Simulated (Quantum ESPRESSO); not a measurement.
# Kohn-Sham bands of Li3P (P6₃/mmc)

```
Li3P
1.0
    4.21927     0.00000     0.00000
   -2.10963     3.65400     0.00000
    0.00000     0.00000     7.54706
Li P
6 2
Direct
  0.00000   0.00000   0.25000
  0.00000   0.00000   0.75000
  0.33333   0.66667   0.58360
  0.66667   0.33333   0.41640
  0.66667   0.33333   0.08360
  0.33333   0.66667   0.91640
  0.33333   0.66667   0.25000
  0.66667   0.33333   0.75000
```

Cell from Materials Project (mp-736), symmetrised, no further relaxation. COD (Crystallography Open Database) has an entry of this formula and space group (matched by these alone). Level: PBEsol, no spin polarisation, no spin-orbit coupling; pw.x of Quantum ESPRESSO at 60 Ry with PseudoDojo potentials, 4×4×4 k-points, Wannier90. Density: 12×12×4 mesh, Gaussian smearing 0.01 Ry.

Energies are relative to the valence-band maximum; weights are on the orthonormalised atomic waves of the pseudopotential files, averaged over the group. 28 electrons a cell are treated as valence.

**Question.** Into which isolated groups do the bands fall, where do they lie and what are they made of?

**Answer.** 
```csv
bands,from (eV),to (eV),filling,weight on atomic waves
1–4,-44.87,-44.81,filled,Li 1s 98 %
5–6,-44.50,-44.50,filled,Li 1s 98 %
7–8,-9.31,-8.63,filled,"P 3s 77 %, Li 2s 22 %"
9–14,-3.36,0.00,filled,"P 3p 81 %, Li 2s 13 %"
```

The Kohn-Sham gap over both meshes and the path is 0.62 eV.
